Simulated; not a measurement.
# CoC: computed property card

CoC:
```xyz
2
Lattice="0.0000 1.9797 1.9797 1.9797 0.0000 1.9797 1.9797 1.9797 0.0000" Properties=species:S:1:pos:R:3 pbc="T T T"
Co     0.0000     0.0000     0.0000
C      1.9797     1.9797     1.9797
```

Space group Fm-3m (No. 225), rock salt; conventional cell a = b = c = 3.9593 Å, α = β = γ = 90.00°.

Method: DFT-PBEsol with PAW potentials. Structure relaxed to zero pressure with the same functional. Other levels are named where they apply.

Cell and energy:

- Volume per atom: 7.76 Å³
- Density: 7.59 g/cm³
- Formation energy from the elements (no fitted shifts): 0.71 eV/atom

Electronic structure:

Electronic character: metallic (no gap)
Density of states at the Fermi level: 1.2 states/eV per atom (mean over ±0.08 eV)

Magnetism:

- Magnetic order = non-magnetic (starting moments vanished)

Mechanics:

Bulk modulus (Birch–Murnaghan fit): 338 GPa
Pressure derivative B′: 4.5
Elastic constants (relaxed ions, GPa): C11 = 611, C12 = 204, C44 = 44.3
Mechanical stability: stable (all eigenvalues of C positive)
Hill bulk and shear moduli: 340 and 86.2 GPa
Young's modulus: 239 GPa
Poisson's ratio: 0.38
Debye temperature from the elastic constants: 572 K

The start of the workflow was typed in or built on a structure type; neither database checked (COD, Materials Project) lists it. Its standing as an ambient phase is unchecked. The PBEsol relaxation kept the symmetry of its start; its stability against distortions is not shown here. The workflow began spin-polarised and lost its moments. The cell computed holds one magnetic atom, so no antiferromagnetic order was within reach. Its formation energy is positive at this level, so the cell may be metastable or incomplete. As this level gives no gap, shear constants depend on the k-mesh and smearing (Fermi–Dirac, 0.1 eV here). On the denser mesh and wider smearing of the elastic run this cell carries a stress of 0.3 GPa. The references are the lowest solids computed at this level, not always the standard phases.

Potentials: the earlier of the program's two PAW sets. The files were generated under PBE; for other functionals the program regenerates the frozen cores, and for LDA and PBEsol the local potential too.
